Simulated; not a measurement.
# Relaxation of NaAl$_{8}$Cu$_{2}$

Level of theory: DFT PBE, scalar-relativistic, plane waves, PAW. (420 eV cutoff, 4×4×4 k-mesh, shifted by half a step, Gaussian smearing of 0.10 eV, no spin polarisation)

What was changed: Na on a Cu site beside a Cu vacancy, charge +0, atoms relaxed.


Spin polarisation was left out.

Command:

```bash
dft run input.yaml --threads 4 --pin off --max-ram 10240MiB --backend cpu --events-out ev --progress --plain --runs-dir out
```

Input:

```yaml
crystal:
  lattice:
    - [0.0, 0.0, -5.782462642]
    - [-4.0892560448, -4.0892560448, 0.0]
    - [-4.0892560448, 4.0892560448, 0.0]
  atoms:
    - { symbol: Al, position: [0.25, 0.25, 0.25] }
    - { symbol: Al, position: [0.75, 0.25, 0.75] }
    - { symbol: Al, position: [0.25, 0.75, 0.75] }
    - { symbol: Al, position: [0.75, 0.75, 0.25] }
    - { symbol: Al, position: [0.25, 0.25, 0.75] }
    - { symbol: Al, position: [0.75, 0.25, 0.25] }
    - { symbol: Al, position: [0.25, 0.75, 0.25] }
    - { symbol: Al, position: [0.75, 0.75, 0.75] }
    - { symbol: Na, position: [0.0, 0.5, 0.0] }
    - { symbol: Cu, position: [0.0, 1.0, 0.5] }
    - { symbol: Cu, position: [0.5, 1.0, 0.0] }
basis:
  ecutwfc: 420
  xc_grid: 2
kpoints:
  mp_grid: { grid: [4, 4, 4], shift: [0.5, 0.5, 0.5] }
hamiltonian:
  xc: pbe
scf:
  occupations: { method: gaussian, width: 0.1 }
output:
  forces: true
  stress: false
  eigenvalues: true
  write_density: true
  write_potential: true
  elf: true
  volumetric_format: npy
relax:
  adjacent_minimum: "off"
  f_tol: 0.02
  max_steps: 60
```

F is the free energy.

Steps:

```tsv
step	F − F(1) (eV)	largest force component (eV/Å)
1	0.0000	0.902
2	-1.0381	0.310
3	-1.1017	0.150
4	-1.1191	0.009
5	-1.1191	0.009
```

Relaxed structure:

```
CELL_PARAMETERS angstrom
0.00000 0.00000 -5.78246
-4.08926 -4.08926 0.00000
-4.08926 4.08926 0.00000
ATOMIC_POSITIONS crystal
Al 0.27381 0.24715 0.27382
Al 0.72619 0.24715 0.72618
Al 0.27381 0.75285 0.72618
Al 0.72619 0.75285 0.27382
Al 0.27381 0.24715 0.72618
Al 0.72619 0.24715 0.27382
Al 0.27381 0.75285 0.27382
Al 0.72619 0.75285 0.72618
Na 0.00000 0.50000 0.00000
Cu 0.00000 0.00000 0.50000
Cu 0.50000 0.00000 0.00000
```

Symmetry: P4/mmm, No. 123, tetragonal system. The conventional cell has a = 5.783 Å, b = 5.783 Å, c = 5.783 Å, α = 90.00°, β = 90.00°, γ = 90.00°. Around Al (site symmetry m) lie 2 Cu at 2.50 Å and 4 Al at 2.62 to 2.92 Å and 1 Na at 2.67 Å. Na (site symmetry 4/mmm) has 8 Al at 2.67 Å as nearest neighbours. Cu (site symmetry mmm) is surrounded by 8 Al at 2.50 Å.

The run converged. The run took 6.4 s on 4 threads of Arm Neoverse V2, with other jobs on the host, peak memory 0.56 GiB.